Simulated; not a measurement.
# AlAg: what changed settings do

All trials start from this input:

```yaml
crystal:
  lattice:
    - [1.4877228952, 0.8589372141, 8.96131]
    - [-1.4877228952, 0.8589372141, 8.96131]
    - [0.0, -1.7178744281, 8.96131]
  atoms:
    - { symbol: Al, position: [0.37457, 0.37457, 0.37457] }
    - { symbol: Al, position: [0.62543, 0.62543, 0.62543] }
    - { symbol: Ag, position: [0.8782, 0.8782, 0.8782] }
    - { symbol: Ag, position: [0.1218, 0.1218, 0.1218] }
basis:
  ecutwfc: 420
kpoints:
  mp_grid: { grid: [6, 6, 6] }
hamiltonian:
  xc: pbe
scf:
  occupations: { method: gaussian, width: 0.1 }
output:
  forces: true
  stress: true
  eigenvalues: true
```

Command:

```bash
dft run input.yaml --threads 1 --pin off --max-ram 1331MiB --backend cpu --events-out ev --progress --plain --runs-dir out
```

The run converges in 8 SCF iterations on 32 irreducible k-points: pressure -0.93 GPa, largest force 0.008 eV/Å, no gap.

The inputs are trials, many of them unsound on purpose. Their numbers show the effect of the settings and aren't properties of the material. Each trial's input is given as a difference from the reference's; energies are extrapolated to zero smearing where there is one, and pressure is positive in compression. Charged cells sit in a uniform background, and their pressures hang on that convention.

Problem. Trial 1:

```diff
 basis:
-  ecutwfc: 420
+  ecutwfc: "22 Ha"
```

What happens?

Solution. The run converges in 7 SCF iterations on 32 irreducible k-points: energy 1.15 meV per atom below the reference, pressure -0.93 GPa, largest force 0.009 eV/Å, no gap.

Problem. Trial 2:

```diff
 crystal:
   atoms:
-    - { symbol: Al, position: [0.62543, 0.62543, 0.62543] }
+    - { symbol: Al, position: [0.62543, 0.62543, 0.62543], spin: 0.5 }
 kpoints:
-  mp_grid: { grid: [6, 6, 6] }
+  mp_grid: { kspacing: 1.2 }
 scf:
+  lower_state_search: "off"
+  max_iter: 100
 output:
+  populations: true
+  dos: {}
+magnetization:
+  spin_polarized: true
+  magnetic_field: [0, 0, 10]
```

What happens?

Solution. The program refuses the input:

```text
Error: inconsistent input (magnetization.magnetic_field, magnetization.spin_polarized): is a list, and a spin_polarized run has one axis for its moments and the field — type the one component along it in T, or set noncollinear: true in place of spin_polarized: true
```

Next try, with these keys changed back:

```diff
 crystal:
   atoms:
-    - { symbol: Al, position: [0.62543, 0.62543, 0.62543], spin: 0.5 }
+    - { symbol: Al, position: [0.62543, 0.62543, 0.62543] }
 scf:
-  lower_state_search: "off"
 output:
-  populations: true
-magnetization:
-  spin_polarized: true
-  magnetic_field: [0, 0, 10]
```

The run converges in 7 SCF iterations on 6 irreducible k-points: energy 78.0 meV per atom above the reference, pressure -2.24 GPa, largest force 0.627 eV/Å.

Problem. Trial 3:

```diff
 kpoints:
-  mp_grid: { grid: [6, 6, 6] }
+  mp_grid: { grid: [3, 3, 3], shift: [0, 0, 0.5] }
 hamiltonian:
+  hubbard: { sites: [{ species: Ag, l: d, u: 4.1, j: 0.89 }] }
 scf:
-  occupations: { method: gaussian, width: 0.1 }
+  occupations: { method: fermi_dirac }
+  max_iter: 80
+  convergence: { dr2_threshold: "1e-5 eV" }
```

What happens?

Solution. The run converges in 6 SCF iterations on 10 irreducible k-points: pressure 0.89 GPa, largest force 0.453 eV/Å, no gap. It warns that the count of filled bands differs between k-points; that the SCF threshold is loose for the forces; that the SCF threshold is loose for the stress; that the mesh lowers the symmetry. Under a U the state reached may not be the lowest.

Problem. Trial 4:

```diff
 crystal:
   lattice:
-    - [1.4877228952, 0.8589372141, 8.96131]
-    - [-1.4877228952, 0.8589372141, 8.96131]
-    - [0.0, -1.7178744281, 8.96131]
+    - [1.5073004416, 0.8702403157, 9.079235497]
+    - [-1.5073004416, 0.8702403157, 9.079235497]
+    - [0.0, -1.7404806314, 9.0792354971]
+total_charge: 0.1
 basis:
-  ecutwfc: 420
+  ecutwfc: 320
+  precision: f64
 kpoints:
-  mp_grid: { grid: [6, 6, 6] }
+  mp_grid: { grid: [3, 3, 3] }
 hamiltonian:
+  hubbard: { sites: [{ species: Xx, l: d, u_eff: 4.0 }] }
 scf:
-  occupations: { method: gaussian, width: 0.1 }
+  occupations: { method: gaussian }
+  max_iter: 77
+md:
+  timestep: 1.0
+  n_steps: 6
+  ensemble: npt
+  temperature: 1200
+  initial_velocities: maxwell_boltzmann
+  seed: 82
```

What happens?

Solution. The program refuses the input:

```text
Error: YAML parse error: error: line 19 column 12: hamiltonian.hubbard: `Xx` is not an element symbol (H … Og, case-exact)
```

Next try, with these keys changed back:

```diff
 hamiltonian:
-  hubbard: { sites: [{ species: Xx, l: d, u_eff: 4.0 }] }
```

The program refuses the input:

```text
Error: YAML parse error: error: line 29 column 13: unknown variant `npt`, expected one of nve, nve_milne, nvt_langevin, nvt_nose_hoover, npt_langevin
```

Next try, with these keys changed back:

```diff
-md:
-  timestep: 1.0
-  n_steps: 6
-  ensemble: npt
-  temperature: 1200
-  initial_velocities: maxwell_boltzmann
-  seed: 82
```

The run converges in 7 SCF iterations on 6 irreducible k-points: pressure -4.72 GPa (with the neutralising background of the charged cell), largest force 0.673 eV/Å, no gap. It warns that the cutoff lies under the recommended one, 420 eV for these potentials.

Problem. Trial 5:

```diff
 basis:
-  ecutwfc: 420
+  ecutwfc: "21 Ry"
 scf:
+  convergence: { dr2_threshold: "1e-2 eV" }
```

What does the program give?

Solution. The run converges in 6 SCF iterations on 32 irreducible k-points: energy 139 meV per atom above the reference, pressure -0.83 GPa, largest force 0.056 eV/Å, no gap. It warns that the cutoff lies under the recommended one, 420 eV for these potentials; that the SCF threshold is loose for the forces; that the SCF threshold is loose for the stress.

Problem. Trial 6:

```diff
 crystal:
   atoms:
-    - { symbol: Ag, position: [0.8782, 0.8782, 0.8782] }
+    - { symbol: ag, position: [0.8782, 0.8782, 0.8782] }
 scf:
-  occupations: { method: gaussian, width: 0.1 }
+  occupations: { method: gaussian, width: 0.35 }
+  max_iter: 8
+  convergence: { dr2_threshold: "1e-18 eV" }
```

What happens?

Solution. The program refuses the input:

```text
Error: YAML parse error: error: line 9 column 17: `ag` is not an element symbol (H … Og, case-exact)
```

Next try, with these keys changed back:

```diff
 crystal:
   atoms:
-    - { symbol: ag, position: [0.8782, 0.8782, 0.8782] }
+    - { symbol: Ag, position: [0.8782, 0.8782, 0.8782] }
```

The run stops unconverged after 8 SCF iterations:

```text
Error: did not converge after 8 iterations: dr2 = 5.36e-9 (threshold 1.00e-18), under the density mixer `msr1`, which `scf.mixing.algorithm: auto` chose by the deck's other keys (type `scf.mixing.algorithm: msr1` to keep it); raise `scf.max_iter`, which need not help a stalled SCF …
```

Next try, with these keys changed back:

```diff
 scf:
-  max_iter: 8
-  convergence: { dr2_threshold: "1e-18 eV" }
+  max_iter: 84
```

The run converges in 8 SCF iterations on 32 irreducible k-points: energy 1.81 meV per atom below the reference, pressure -0.85 GPa, largest force 0.016 eV/Å, no gap.